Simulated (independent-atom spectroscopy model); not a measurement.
## Electron backscattering and penetration of MnSO₄

Material: MnSO₄, density 3.456 g/cm³ (from a cell in the Crystallography Open Database). Monte Carlo simulation with 6000 electron tracks, free-atom Dirac elastic cross sections and the Joy-Luo stopping power; no straggling, secondaries or channelling.

Beam tilt 0° from the normal.

```
beam (keV)  backscatter coefficient  mean exit energy / beam energy  depth holding 99 % of tracks (nm)  median deposition depth (nm)  radius holding 90 % of exits (nm)
         3                     0.18                            0.63                                110                            39                                 60
        25                     0.16                            0.62                               3700                          1400                               2200
        50                     0.16                            0.60                              12000                          4500                               7600
```

Run: 1.8 s of CPU time on 1 thread of Intel(R) Xeon(R) Processor @ 2.60GHz (shared host), peak memory 0.87 GiB.
